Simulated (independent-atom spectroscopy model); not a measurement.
# Photoelectron survey of Dy₃Mg₂TiS₈

Material: Dy₃Mg₂TiS₈, density 4.218 g/cm³ (from a DFT-relaxed cell). Peak areas are calculated for a homogeneous solid (computed cross sections, dipole angular factors, TPP-2M paths, tabulated binding energies of the elements, no chemical shifts). The TPP-2M gap parameter is set to 0, which shortens the paths if the solid is an insulator. Listed are full shells bound by more than 14 eV, with kinetic energy above 150 eV and area above 1 % of the strongest (a doublet is listed only if both partners pass the cuts on binding and kinetic energy, and then whole if its stronger partner passes 1 %); Auger lines and the 2s levels of N, O and F are left out, and shallow levels are bands in real solids.

Conditions: photon energy 1486.7 eV, 45° between source and analyser.

Peaks as binding energy (eV) (assignment, relative intensity): 26.3 (Dy 5p, 5.4), 32.6 (Ti 3p, 1.9), 49.3 (Mg 2p, 1.6), 49.9 (Dy 5s, 1.8), 88.6 (Mg 2s, 2.3), 153.6 (Dy 4d, 74.3), 162.5 (S 2p3/2, 19.5), 163.6 (S 2p1/2, 10.0), 230.9 (S 2s, 21.5), 293.2 (Dy 4p3/2, 23.7), 333.5 (Dy 4p1/2, 10.6), 414.2 (Dy 4s, 8.0), 453.8 (Ti 2p3/2, 9.0), 460.2 (Ti 2p1/2, 4.6), 560.9 (Ti 2s, 4.8), 1292.0 (Dy 3d5/2, 100.0), 1303.0 (Mg 1s, 11.4), 1333.0 (Dy 3d3/2, 62.6).
